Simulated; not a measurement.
Input and command of a calculation (plane waves; scalar-relativistic PAW potentials unless the input names others):

```yaml
crystal:
  lattice:
    - [3.775944039, 0.0, 0.0]
    - [-1.8879720195, 3.270063461, 0.0]
    - [0.0, 0.0, 5.1809982384]
  atoms:
    - { symbol: Sc, position: [0.0, 0.0, 0.0] }
    - { symbol: Rh, position: [0.0, 0.0, 0.5], spin: 1.06 }
    - { symbol: "N", position: [0.3333333333, 0.6666666667, 0.0], spin: 0.45 }
    - { symbol: "N", position: [0.6666666667, 0.3333333333, 0.0], spin: 0.45 }
basis:
  ecutwfc: 420
kpoints:
  mp_grid: { grid: [12, 12, 10] }
hamiltonian:
  xc: pbe
scf:
  occupations: { method: gaussian, width: 0.1 }
  max_iter: 75
output:
  forces: true
  eigenvalues: true
  stress: true
magnetization:
  spin_polarized: true
relax:
  adjacent_minimum: "off"
  f_tol: 0.01
  max_steps: 80
  cell: { stress_tol: 0.05 }
  max_displacement: 2.0
```

```bash
dft run input.yaml --threads 1 --pin off --max-ram 2560MiB --backend cpu --events-out ev --progress --plain --runs-dir out
```

Abridged log:
```
Basis set: ecut = 420 eV, 1265 PW (Γ), exchange–correlation on 54×54×72 points (8 copies of the dense FFT grid, shifted against one another)
Bands: 24, of which v1, the nominal top of the filled ones, is band 19 counted from 1 (18 counted from 0)
Symmetry: 24 space group operations
k-points: 114 of 1440
SCF iter   1: F=—  HF=-9301.390457 eV  |F-HF|=—  |Δ(HF+E_count)|=         —  Δρ=5.85e-2 (↑4.86e-2 ↓5.85e-2) dr2=1.43e1  dr2_m=1.98e-1  M=1.638 μB ∫|m|=1.757 μB  β_m=0.30  ethr=3.10e-3  ⟨swp⟩=3.7  Hψ=18697  notcnv=0
Mixer restart at iter 1: flushing history
spin=Collinear: Kerker preconditioning applied to the charge; magnetization (m = ρ↑ − ρ↓) channel mixes plain (no charge-response kernel on spin).
SCF iter   2: F=—  HF=-9299.874416 eV  |F-HF|=—  |Δ(HF+E_count)|=    1.52e0  Δρ=2.95e-2 (↑1.81e-2 ↓2.95e-2) dr2=3.39e0  dr2_m=1.14e-1  M=1.607 μB ∫|m|=1.733 μB  β_m=0.39  ethr=3.10e-3  ⟨swp⟩=2.3  Hψ=11650  notcnv=0  defer=40
SCF iter   3: F=—  HF=-9300.353189 eV  |F-HF|=—  |Δ(HF+E_count)|=   4.79e-1  Δρ=1.57e-2 (↑1.11e-2 ↓1.57e-2) dr2=1.20e0  dr2_m=3.54e-2  M=1.651 μB ∫|m|=1.773 μB  β_m=0.69  ethr=3.10e-3  ⟨swp⟩=2.4  Hψ=8843  notcnv=0  defer=44
SCF iter   4: F=—  HF=-9300.339198 eV  |F-HF|=—  |Δ(HF+E_count)|=   1.40e-2  Δρ=1.10e-2 (↑7.09e-3 ↓1.10e-2) dr2=1.24e-1  dr2_m=1.80e-2  M=1.789 μB ∫|m|=1.928 μB  β_m=0.85  ethr=3.10e-3  ⟨swp⟩=2.9  Hψ=10725  notcnv=0  defer=39
SCF iter   5: F=—  HF=-9300.555518 eV  |F-HF|=—  |Δ(HF+E_count)|=         —  Δρ=6.90e-3 (↑4.64e-3 ↓6.90e-3) dr2=3.24e-2  dr2_m=1.53e-2  M=1.846 μB ∫|m|=1.959 μB  β_m=0.85  ethr=3.25e-4  ⟨swp⟩=2.0  Hψ=10803  notcnv=0  defer=43
Mixer restart at iter 5: flushing history
SCF iter   6: F=—  HF=-9300.563278 eV  |F-HF|=—  |Δ(HF+E_count)|=   7.76e-3  Δρ=3.12e-3 (↑2.92e-3 ↓3.12e-3) dr2=4.09e-3  dr2_m=4.00e-3  M=1.887 μB ∫|m|=2.003 μB  β_m=0.92  ethr=8.52e-5  ⟨swp⟩=2.0  Hψ=9182  notcnv=0  defer=43
SCF iter   7: F=—  HF=-9300.562893 eV  |F-HF|=—  |Δ(HF+E_count)|=   3.85e-4  Δρ=1.49e-3 (↑1.44e-3 ↓1.49e-3) dr2=2.67e-3  dr2_m=8.75e-4  M=1.915 μB ∫|m|=2.033 μB  β_m=0.96  ethr=1.08e-5  ⟨swp⟩=2.0  Hψ=10143  notcnv=0  defer=43
SCF iter   8: F=—  HF=-9300.562585 eV  |F-HF|=—  |Δ(HF+E_count)|=   3.08e-4  Δρ=8.27e-4 (↑4.28e-4 ↓8.27e-4) dr2=1.10e-3  dr2_m=1.31e-4  M=1.942 μB ∫|m|=2.066 μB  β_m=0.98  ethr=7.03e-6  ⟨swp⟩=2.1  Hψ=7826  notcnv=0  defer=43
   ...
SCF iter   1: F=—  HF=-9300.563377 eV  |F-HF|=—  |Δ(HF+E_count)|=         —  Δρ=2.08e-5 (↑2.08e-5 ↓1.65e-5) dr2=3.41e-8  dr2_m=6.11e-9  M=1.954 μB ∫|m|=2.082 μB  β_m=0.65  ethr=3.90e-8  ⟨swp⟩=3.3  Hψ=35979  notcnv=0
SCF iter   2: F=—  HF=-9300.563384 eV  |F-HF|=—  |Δ(HF+E_count)|=   7.06e-6  Δρ=7.34e-6 (↑7.34e-6 ↓6.27e-6) dr2=1.22e-8  dr2_m=1.29e-9  M=1.954 μB ∫|m|=2.082 μB  β_m=0.53  ethr=8.98e-11  ⟨swp⟩=2.0  Hψ=9349  notcnv=0
SCF iter   3: F=—  HF=-9300.563384 eV  |F-HF|=—  |Δ(HF+E_count)|=   7.70e-7  Δρ=3.91e-6 (↑3.91e-6 ↓3.04e-6) dr2=5.49e-9  dr2_m=7.75e-10  M=1.954 μB ∫|m|=2.082 μB  β_m=0.48  ethr=3.20e-11  ⟨swp⟩=2.0  Hψ=8641  notcnv=0
SCF iter   4: F=—  HF=-9300.563385 eV  |F-HF|=—  |Δ(HF+E_count)|=   2.22e-7  Δρ=9.26e-7 (↑6.92e-7 ↓9.26e-7) dr2=3.48e-10  dr2_m=1.72e-10  M=1.954 μB ∫|m|=2.082 μB  β_m=0.59  ethr=1.45e-11  ⟨swp⟩=2.0  Hψ=7888  notcnv=0
SCF iter   5: F=—  HF=-9300.563385 eV  |F-HF|=—  |Δ(HF+E_count)|=   2.16e-8  Δρ=7.17e-7 (↑1.86e-7 ↓7.17e-7) dr2=6.10e-10  dr2_m=9.04e-11  M=1.954 μB ∫|m|=2.082 μB  β_m=0.59  ethr=1.00e-12  ⟨swp⟩=2.0  Hψ=9351  notcnv=0
SCF iter   6: F=—  HF=-9300.563385 eV  |F-HF|=—  |Δ(HF+E_count)|=  1.55e-10  Δρ=2.70e-7 (↑2.59e-7 ↓2.70e-7) dr2=8.53e-12  dr2_m=3.45e-11  M=1.954 μB ∫|m|=2.082 μB  β_m=0.80  ethr=1.00e-12  ⟨swp⟩=2.0  Hψ=7507  notcnv=0
SCF iter   7: F=—  HF=-9300.563385 eV  |F-HF|=—  |Δ(HF+E_count)|=  1.89e-10  Δρ=1.99e-7 (↑1.24e-7 ↓1.99e-7) dr2=8.32e-11  dr2_m=2.86e-12  M=1.954 μB ∫|m|=2.082 μB  β_m=0.71  ethr=1.00e-12  ⟨swp⟩=1.6  Hψ=5677  notcnv=0
SCF iter   8: F=-9300.563385 eV  HF=-9300.563385 eV  |F-HF|=3.64e-12  |Δ(HF+E_count)|=  3.64e-12  Δρ=6.58e-8 (↑4.51e-8 ↓6.58e-8) dr2=2.96e-12  dr2_m=6.51e-13  M=1.954 μB ∫|m|=2.082 μB  ethr=1.00e-12  ⟨swp⟩=2.7  Hψ=16726  notcnv=0
SCF 4 converged in 8 iterations: F = -9300.563385 eV  dr2 = 2.96e-12
SCF converged after 8 iterations
Magnetization: 1.9542 μB (19.9771 up, 18.0229 down)
Absolute magnetization: 2.0797 μB (∫|ρ↑−ρ↓|, with the PAW one-centre terms)
Spin contamination: 0.0243 ħ² per cell (⟨S²⟩ above its minimum at these occupations)
Per-site moments (μB) at R_I (Å): [(-0.01870452, 0.90074804), (0.95641117, 1.06446706), (0.42373005, 0.90074804), (0.42373005, 0.90074804)]
Free energy (F): -9300.563385 eV
Harris-Foulkes:  -9300.563385 eV  (|F-HF|=3.64e-12)
Internal energy: -9300.544302 eV  (E = F + TS)
E sigma→0 (E₀):  -9300.553843 eV
Entropy (-TS):   -0.019083 eV (-4.771 meV/atom)
Fermi energy:    8.533834 eV
--- Forces (eV/Å), atoms counted from 1 ---
  atom   1  Sc     0.00000000     0.00000000     0.00000000
  atom   2  Rh     0.00000000     0.00000000     0.00000000
  atom   3  N      0.00000000     0.00000000     0.00000000
  atom   4  N      0.00000000     0.00000000     0.00000000
--- Stress (GPa, compression-positive) ---
       -0.012705       0.000000       0.000000
        0.000000      -0.012705       0.000000
        0.000000       0.000000      -0.024396
  P = ⅓ Tr σ = -0.0166 GPa (-0.166 kbar)
--- Relaxed structure (3 steps of the walk, 3 accepted, 1 SCFs on fresh bases) ---
  F+E_penalty+E_count = -9300.56338467 eV   max|allowed force component| = 2.776e-16 eV/Å   (the final SCF, on the basis selected at the relaxed cell)
  cell:  # Å, volume = 63.9365 Å³
    - [3.78216092, 0.0, 0.0]
    - [-1.89108046, 3.27544744, 0.0]
    - [0.0, 0.0, 5.16105241]
  atoms:
    - { symbol: Sc, position: [0.0, 0.0, 0.0] }
    - { symbol: Rh, position: [0.0, 0.0, 0.5] }
    - { symbol: N, position: [0.33333333, 0.66666666, 0.0] }
    - { symbol: N, position: [0.66666666, 0.33333333, 0.0] }
```

One setting here is unusual or wrong in general: relaxation steps far too long (relax.max_displacement: not typed → 2.0). For this cell it did little harm to the result: the run converged in 42 SCF iterations over all its steps (reference: 42) with an energy at zero smearing within 0.01 meV/atom of the reference's, a relaxed volume of 15.98 Å³/atom, pressure -0.02 GPa, largest force 0.000 eV/Å, no gap on the mesh. A reference run from the same start on usual settings converged, and the end of its own relaxation has a relaxed volume of 15.98 Å³/atom, pressure -0.02 GPa, largest force 0.000 eV/Å, no gap on the mesh.

Time: 110 s on 1 thread of Arm Neoverse V2, with other jobs on the host, peak memory 0.55 GiB.